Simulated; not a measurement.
According to the unnamed program at the r²SCAN level (PAW), K2Sn2O3 in the cubic phase (I2_13; K on 8a, Sn on 8a, O on 12b) relaxes to a = 8.360 Å. Sn has 3 nearest neighbours from 2.06 Å (trigonal pyramidal). Its formation energy from the elements is -1571 meV/atom, with no fitted shifts.

The Kohn–Sham gap is 1.50 eV (indirect). The valence maximum lies at H and the conduction minimum on the Γ–H line, 84 % of the way from Γ (6 equivalent valleys). The screened hybrid HSE06 puts the gap at 1.86 eV. Gap from r²SCAN with spin–orbit coupling: 1.39 eV. The electron mass is 0.48, 0.54, 1.8 mₑ (principal values). The hole mass is 0.25 mₑ (isotropic).

The bulk modulus is 26.1 GPa. Bader charges are K +0.82, Sn +1.25, O -1.38 e.

The workflow started from a Materials Project entry (that database holds measured and hypothetical structures alike); the Crystallography Open Database copy checked does not list it. COD files the formula under space group No. 166. Its standing as an ambient phase is unchecked. Symmetry was held in the r²SCAN relaxation; whether a distortion lowers the energy is not shown. The references are the lowest solids computed at this level, not always the standard phases (solids in place of the gases). Scalar-relativistic: spin–orbit coupling is off unless named, which matters more the heavier the elements.

Potentials: the earlier of the program's two PAW sets. The files were generated under PBE; for other functionals the program regenerates the frozen cores, and for LDA and PBEsol the local potential too.
